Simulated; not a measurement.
The relaxed structure here is a generated cell of Ti3Al: the first start was made by placing the elements on the sites of a structure type, and the end was not matched to a known phase here, so it may be hypothetical. Known forms of Ti3Al include space group No. 194.

One stationary structure of Ti$_{3}$Al. Space group P6₃22 (No. 182). Level of theory: PBEsol (plane waves to 420 eV, PAW, scalar-relativistic).

```cif
data_Al2Ti6
_chemical_formula_sum 'Ti6 Al2'
_space_group_name_H-M_alt 'P 1'
_space_group_IT_number 1
_cell_length_a 7.53031
_cell_length_b 7.53031
_cell_length_c 2.85181
_cell_angle_alpha 90.000
_cell_angle_beta 90.000
_cell_angle_gamma 120.000
loop_
_space_group_symop_operation_xyz
  'x, y, z'
loop_
_atom_site_label
_atom_site_type_symbol
_atom_site_fract_x
_atom_site_fract_y
_atom_site_fract_z
_atom_site_occupancy
Ti1 Ti 0.30538 0.00000 0.00000 1
Ti2 Ti 0.30538 0.30538 0.50000 1
Ti3 Ti 0.00000 0.30538 0.00000 1
Ti4 Ti 0.69462 0.00000 0.50000 1
Ti5 Ti 0.69462 0.69462 0.00000 1
Ti6 Ti 0.00000 0.69462 0.50000 1
Al1 Al 0.33333 0.66667 0.25000 1
Al2 Al 0.66667 0.33333 0.75000 1
```

- Volume per atom = 17.51 Å³
- Band gap = no gap (metallic)
- Density of states at the Fermi level = about 1.7 states/eV/atom (0.05 eV Fermi–Dirac broadening, 7×7×16 k-mesh)
- Shortest distances = Ti–Ti 2.71 Å; Al–Ti 2.72 Å; Al–Al 2.85 Å
- k-mesh = 7×7×16

Band energies at high-symmetry points (eV from the Fermi level; labels of this space group; no spin-orbit coupling), from −5 eV up to 0.9 eV:

```tsv
point	energies
Γ	-3.46 -3.46 -3.12 -3.12 -2.71 -1.69 -1.38 -1.38 -0.94 -0.94 -0.46 0.74 0.74
M	-4.36 -4.16 -2.71 -2.15 -1.88 -1.86 -1.71 -1.56 -0.55 -0.47 -0.13 -0.10 0.03
K	-4.85 -3.28 -3.28 -2.15 -1.84 -1.78 -1.78 -1.38 -0.45 -0.41 -0.41 -0.02 -0.02
A	-3.58 -3.58 -2.64 -2.64 -2.10 -2.10 -1.54 -1.54 -1.42 -1.42 -1.11 -1.11 -0.86 -0.86 0.14 0.14 0.47 0.47 0.57 0.57
L	-3.64 -3.64 -3.16 -3.16 -1.78 -1.78 -1.23 -1.23 -1.10 -1.10 -0.80 -0.80 -0.46 -0.46 -0.18 -0.18 0.27 0.27 0.77 0.77
H	-3.64 -3.64 -3.21 -3.21 -1.70 -1.70 -1.27 -1.27 -0.93 -0.93 -0.89 -0.89 -0.41 -0.41 -0.12 -0.12 0.00 0.00
```

No spin polarisation in the result.

The run could not lower the symmetry of its start; a shaken copy of this end point relaxes with PBEsol to P-62m (No. 189), 0.30 eV/atom lower.
